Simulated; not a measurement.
Q: Each is relaxed and computed with an electronic-structure code at the PBEsol level (PAW). Which alone has an imaginary phonon mode on a q-mesh?
(A) CoAgO2, P6_3/mmc (Co on 2a, Ag on 2c, O on 4f)
(B) NbAgO3, cubic perovskite
(C) CeO2, fluorite
(D) MgO, rock salt

A: B, NbAgO3, cubic perovskite. NbAgO3: gap 1.40 eV (indirect), lowest mode -184 cm⁻¹; CoAgO2: gap 0.26 eV (indirect), lowest mode 0 cm⁻¹; CeO2: gap 1.98 eV (indirect), lowest mode 0 cm⁻¹; MgO: gap 4.62 eV (direct), lowest mode 0 cm⁻¹. In CeO2 the 4f shell of Ce is treated as valence and is formally empty. Standing as an ambient phase not checked: NbAgO3, cubic perovskite; CoAgO2, P6_3/mmc (Co on 2a, Ag on 2c, O on 4f). Unstable at this level: NbAgO3, cubic perovskite. All cells were relaxed under the symmetry of their starts (and spin orders); the phonons test stability only against small displacements at the q-points of the mesh. Rows with no word on spin ran without spin polarisation. No Hubbard U is applied. Spin–orbit coupling is left out wherever it is not named.

Potentials: the later of the program's two PAW sets.
